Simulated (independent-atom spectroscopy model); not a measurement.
**X-ray reflectivity of Sn / GaN**

Calculated: specular X-ray reflectivity by Parratt recursion with Névot-Croce roughness and Henke factors; no beam divergence or background; θ is the grazing angle of incidence, not 2θ. Photon energy 10000 eV; layers from the top.

```
layer  density (g/cm³)  thickness (nm)  roughness of its top (nm)
   Sn             6.38            2.27                       0.75
  GaN             6.15       substrate                       0.61
```

(θ (°), log₁₀ R): (0.100, -0.02), (0.150, -0.03), (0.200, -0.05), (0.250, -0.09), (0.300, -0.97), (0.350, -1.46), (0.400, -1.81), (0.450, -2.09), (0.500, -2.34), (0.550, -2.55), (0.600, -2.75), (0.650, -2.93), (0.700, -3.11), (0.750, -3.28), (0.800, -3.44), (0.850, -3.60), (0.900, -3.76), (0.950, -3.92), (1.000, -4.09), (1.050, -4.25), (1.100, -4.42), (1.150, -4.58), (1.200, -4.76), (1.250, -4.93), (1.300, -5.12), (1.350, -5.30), (1.400, -5.49), (1.450, -5.69), (1.500, -5.89), (1.550, -6.09), (1.600, -6.30), (1.650, -6.51), (1.700, -6.72), (1.750, -6.92), (1.800, -7.12), (1.850, -7.32), (1.900, -7.50), (1.950, -7.67), (2.000, -7.84), (2.050, -7.99), (2.100, -8.15), (2.150, -8.30), (2.200, -8.45), (2.250, -8.60), (2.300, -8.76), (2.350, -8.92)

The reflectivity stays below one half from 0.3° on. Away from its ends the grid shows no minima deeper than 0.02 in log₁₀ R, and log₁₀ R is -8.9 at 2.35°.
